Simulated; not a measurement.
This cell of hypothetical Au (diamond) is off equilibrium:

```
Au
1.0
    0.00000     2.94683     2.94683
    2.94683     0.00000     2.94683
    2.94683     2.94683     0.00000
Au
2
Cartesian
  4.42024   4.42024   4.42024
  2.94683   2.94683   2.94683
```

The numbers are results of PBEsol (plane waves to 420 eV, PAW, scalar-relativistic), not measurements. k mesh 13×13×13 (Γ-centred), Fermi-Dirac smearing 0.05 eV. The energy includes the smearing's −TS. Compression counts positive. Au was placed on the diamond prototype; in this space group it isn't among the measured cells at hand, so it is a hypothetical phase, unless it forms under other conditions; the measured ambient cells at hand have space group No. 225. Au was relaxed with its symmetry unable to fall. Spin-orbit coupling is left out, though Au is heavy.

What is the stress tensor (GPa)?


```
    5.5      0.0      0.0
    0.0      5.5      0.0
    0.0      0.0      5.5
```
The pressure, a third of the trace, is 5.5 GPa.

It is the relaxed cell scaled evenly to V/V₀ = 0.936, atoms relaxed where free. What is its energy relative to the relaxed cell?

28 meV/atom.

(A scan under strain: stresses follow from slopes of the energy per volume, elastic moduli from its curvatures.)
